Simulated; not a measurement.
The end point of a relaxation of Zr. Calculation: r2SCAN (plane waves to 500 eV, PAW, scalar-relativistic).

```xyz
2
Lattice="3.2459 0.0000 0.0000 -1.6229 2.8110 0.0000 0.0000 0.0000 5.1512" Properties=species:S:1:pos:R:3 pbc="T T T"
Zr     1.6229     0.9370     3.8634
Zr     0.0000     1.8740     1.2878
```

### Question
Determine the symmetry and give the standard cell with its independent sites.

### Answer
Space group P6₃/mmc (No. 194); a = 3.2459 Å, b = 3.2459 Å, c = 5.1512 Å, α = 90.00°, β = 90.00°, γ = 120.00°

```
atom  site  symmetry       x       y       z
----  ----  --------  ------  ------  ------
Zr      2c      -6m2  0.3333  0.6667  0.2500
```

This is the hcp (Mg type).

### Question
Give the shortest distances between elements (the closest pairs, up to four, under 3.6 Å).

### Answer
Zr–Zr 3.19 Å.

```yaml
volume_per_atom: 23.50 Å³
band_gap: zero (metallic)
Density of states at the Fermi level: about 0.74 states/eV/atom (0.05 eV Fermi–Dirac broadening, 16×16×9 k-mesh)
```

No spin polarisation in the result.

The run could not lose the symmetry of its start.

It was reached from a disturbed copy of a P6/mmm (No. 191) cell (AFLOW prototype A_hP1_191_a (A_f, as in Sn)), against which it lies -0.40 eV/atom.
